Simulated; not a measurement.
**YSe, settings compared**

The input file (plane waves):

```yaml
crystal:
  lattice:
    - [0.0, 3.018917, 3.018917]
    - [3.018917, 0.0, 3.018917]
    - [3.018917, 3.018917, 0.0]
  atoms:
    - { symbol: "Y", position: [0.0, 0.0, 0.0] }
    - { symbol: Se, position: [0.5, 0.5, 0.5] }
  symmetry: { tolerance: 0.0003 }
kpoints:
  mp_grid: { grid: [5, 5, 5], shift: [0, 0, 0] }
magnetization:
  spin_polarized: false
scf:
  occupations: { method: fermi_dirac, width: 0.0218 }
hamiltonian:
  pseudopotentials: { kind: paw }
  xc: r2scan
basis:
  ecutwfc: 500
output:
  forces: true
  stress: true
  eigenvalues: true
```

Launch command:

```bash
dft run input.yaml --threads 1 --pin off --max-ram 2560MiB --backend cpu --events-out ev --progress --plain --runs-dir out
```

Origin of the cell: a known structure type with other elements, at an estimated volume, so it need not be a known compound.

Output of this run (shortened):

```
SCF iter   1: F=—  HF=-9341.647406 eV  Δρ=5.48e-3  dr2=2.88e-2  dr2_τ=6.86e-3
SCF iter   2: F=—  HF=-9341.670958 eV  Δρ=2.62e-3  dr2=2.28e-3  dr2_τ=1.00e-3  defer=2
SCF iter   3: F=—  HF=-9341.670923 eV  Δρ=1.37e-3  dr2=4.56e-4  dr2_τ=1.79e-5  defer=2
SCF iter   4: F=—  HF=-9341.671202 eV  Δρ=2.43e-4  dr2=3.53e-5  dr2_τ=6.63e-6  defer=2
SCF iter   5: F=—  HF=-9341.671186 eV  Δρ=7.36e-5  dr2=3.97e-6  dr2_τ=1.38e-7  defer=2
SCF iter   6: F=-9341.671186 eV  HF=-9341.671186 eV  Δρ=1.08e-5  dr2=7.03e-8  dr2_τ=4.19e-9
SCF 1 converged in 6 iterations: F = -9341.671186 eV  dr2 = 7.03e-8
SCF converged after 6 iterations
Free energy (F): -9341.671186 eV
Harris-Foulkes:  -9341.671186 eV  (|F-HF|=2.27e-8)
Internal energy: -9341.664866 eV  (E = F + TS)
E sigma→0 (E₀):  -9341.668026 eV
Entropy (-TS):   -0.006320 eV (-3.160 meV/atom)
Fermi energy:    11.092288 eV
--- Per-component energies (eV) ---
  E_band       = -507.744240
  E_kinetic    = 421.885258
  E_local      = -3097.403785  (includes V_loc(G=0)·N_el)
  E_nonlocal   = -546.024389
  E_hartree    = 1433.626070
  E_xc         = -266.473923
  E_vxc        = -327.647566  (∫ρ·V_xc dr)
  E_paw        = -4766.803940  (= ΣΔE_a)
  E_vpaw       = 157.071395  (= ΣTr[D̂ρ^β])
  E_aug_tail   = -0.000203  (compensation charges beyond the density's cutoff)
  E_vtau       = 17.130961  (kinetic-family band-sum trace: ∫τ·v_τ [+ j·A + Jᵃ·Aᵃ] dr)
  E_ewald      = -2518.551230
  E_core_change = -1.918724  (= ΣΔE_core)
  E_smearing   = -0.006320  (= −TS)
  Σ components = -9341.671186   (vs F -9341.671186, Δ=0.00e0)
--- Forces (eV/Å), atoms counted from 1 ---
  atom   1  Y     -0.000000     0.000000     0.000000
  atom   2  Se     0.000000    -0.000000     0.000000
  max |Σ_I F_I| component: 0.0 eV/Å
--- Stress (GPa, compression-positive) ---
       -8.625282       0.000000      -0.000000
        0.000000      -8.625282       0.000000
       -0.000000       0.000000      -8.625282
  P = ⅓ Tr σ = -8.6253 GPa (-86.253 kbar)
```

The same input was run again with these changes:

1. `basis.ecutrho_ratio` default → 4
2. `hamiltonian.pseudopotentials` { kind: paw } → { kind: nc, accuracy: standard }
3. `basis.ecutwfc` 500 → "300 eV"; `scf.occupations.method` fermi_dirac → gaussian; `scf.occupations.width` 0.0218 → 0.01
4. `kpoints.mp_grid.shift` [0, 0, 0] → [0.5, 0.5, 0.5]; `crystal.symmetry` { tolerance: 0.0003 } → { detect: false }

```
 run        end  SCF iterations  P (GPa)  max force component (eV/Å)  gap on mesh (eV)  moment (μB)  ΔE(σ→0) (meV/atom)
base  converged               6    -8.63                       0.000                 –            –                   0
   1  converged               6    -8.63                       0.000                 –            –                0.00
   2  converged               8   -10.71                       0.000                 –            –                   –
   3  converged               6    -8.56                       0.000                 –            –               24.85
   4  converged               8    -8.70                       0.000                 –            –                2.61
```

Energies are compared only where functional, datasets, charge and starting cell are the same.

Not properties of the system: run 3 (too coarse or loose: `basis.ecutwfc` = "300 eV").

Caveats of the base run: no moments, though an odd count or open d shells may carry them; the k mesh is coarse if the cell is a metal.

Run 2: the cutoff lies below the datasets' advice; the norm-conserving files were made for PBE, not for this functional.
Run 3: the cutoff lies below the datasets' advice.

Time of the base run: 2.6 s on 1 thread of Arm Neoverse V2 (shared host), peak memory 0.43 GiB, from the program's own first density.
